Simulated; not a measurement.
Values for one crystal, relaxed and computed with PBE in a plane-wave PAW code; other levels are named.

```yaml
volume_per_atom: 16.89 Å³
band_gap: 0.71 eV (indirect)
Poisson's ratio: 0.27
zone_centre_stability: no imaginary mode at Γ
Highest zone-centre frequency (without LO–TO term): 283 cm⁻¹
Bulk modulus (Birch–Murnaghan fit): 76.9 GPa
conduction_band_minimum: at L (3 equivalent valleys)
```

Problem. Which of these materials gives this?
(A) MnS, nearly rock salt
(B) Mg2Ge, anti-fluorite
(C) CaO, rock salt
(D) AlN, P6_3mc (Pearson symbol hP12)

Solution. A, MnS, nearly rock salt

Space group R-3m (nearly rock salt). The cell lies within 0.08 Å of space group Fm-3m (rock salt), so the lower symmetry may be a remainder of the relaxation or due to the spin order. Symmetry was held in the PBE relaxation, as lowered by the spin order. Magnetic state: antiferromagnetic, chosen from 5 collinear starts compared on coarse meshes (ties went to the first, and starts can fall back to one state), not a proven ground state. No Hubbard U is applied. The spin order doubles the rock-salt primitive cell to four atoms, so the zone-centre frequencies include modes folded in from the rock-salt zone boundary. Point labels and valley counts also follow this rhombohedral magnetic cell, not the rock-salt one.

Potentials: the later of the program's two PAW sets.
